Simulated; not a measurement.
InP in space group P6_3mc (No. 186; In on 2b, P on 2b, In on 2a, P on 2a) under volume change, r²SCAN (plane waves, PAW), shape and atoms relaxed at each volume.

| V (Å³/atom) | E − E(relaxed) (meV/atom) | P (GPa) | gap on the k-mesh (eV) |
|---|---|---|---|
| 23.445 | 52.8 | 7.95 | 1.61 |
| 24.218 | 22.1 | 4.85 | 1.43 |
| 24.991 | 5.2 | 2.23 | 1.24 |
| 25.764 | 0.0 | 0.00 | 1.06 |
| 26.536 | (withheld) | (withheld) | (withheld) |
| 27.309 | 17.7 | -3.48 | 0.71 |
| 28.082 | (withheld) | (withheld) | (withheld) |

Fill in the missing entries.


- 28.082, E − E(relaxed) (meV/atom): 37.8
- 28.082, P (GPa): -4.82
- 28.082, gap on the k-mesh (eV): 0.55
- 26.536, E − E(relaxed) (meV/atom): 4.7
- 26.536, P (GPa): -1.88
- 26.536, gap on the k-mesh (eV): 0.88

What does a third-order Birch–Murnaghan fit give for V₀, B₀ and B′?

V₀ = 25.76 Å³/atom, B₀ = 68.0 GPa, B′ = 4.5.

How does the gap respond to pressure near equilibrium?

dE_g/d ln V ≈ -5.9 eV, so dE_g/dP = −(dE_g/d ln V)/B₀ ≈ 86 meV/GPa (for the gap sampled on this mesh).

The start of the workflow was typed in or built on a structure type; the Crystallography Open Database copy checked does not list it. It is not the phase usual at ambient conditions (space group No. 216). Symmetry was held in the r²SCAN relaxation; its stability against distortions is not shown here. Scalar-relativistic: spin–orbit coupling is off unless named, which matters more the heavier the elements.

Potentials: the earlier of the program's two PAW sets. The files were generated under PBE; for other functionals the program regenerates the frozen cores, and for LDA and PBEsol the local potential too.
